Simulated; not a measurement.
Given:

Relaxed HgS (zinc blende):

```xyz
2
Lattice="0.0000 2.9379 2.9379 2.9379 0.0000 2.9379 2.9379 2.9379 0.0000" Properties=species:S:1:pos:R:3 pbc="T T T"
Hg     0.0000     0.0000     0.0000
S      4.4069     4.4069     4.4069
```

In this cell atom 1 (Hg, nearest neighbour S at 2.544 Å; its periodic images, 4.2 Å or more away, move with it) is moved by s along Cartesian x, unit vector (1.000, 0.000, 0.000); all other atoms and the cell stay fixed.

The numbers are results of PBEsol (plane waves to 420 eV, PAW, scalar-relativistic), not measurements. k mesh 8×8×8 (Γ-centred), Fermi-Dirac smearing 0.05 eV. The energy includes the smearing's −TS. With partly filled bands, energies and forces of such displacements shift with the k mesh and the smearing. At this level the bands of HgS touch or barely overlap. HgS was relaxed with its symmetry unable to fall. Spin-orbit coupling is left out, though Hg is heavy. The zero of ΔE is the undisplaced structure.

The scan covers s from -0.510 to 0.510 Å in 11 points.

Problem. Is the energy the same for equal positive and negative displacements?

Solution. Even: the same for both signs. With its periodic images moving along, the atom's site symmetry in this cell is -43m.

Problem. With two atoms in the cell this is the zone-centre optical mode. What wavenumber follows?

Solution. 170 cm⁻¹.

(For displaced atoms, the force is minus the slope of the energy, and its curvature is a force constant, which sets phonon frequencies.)
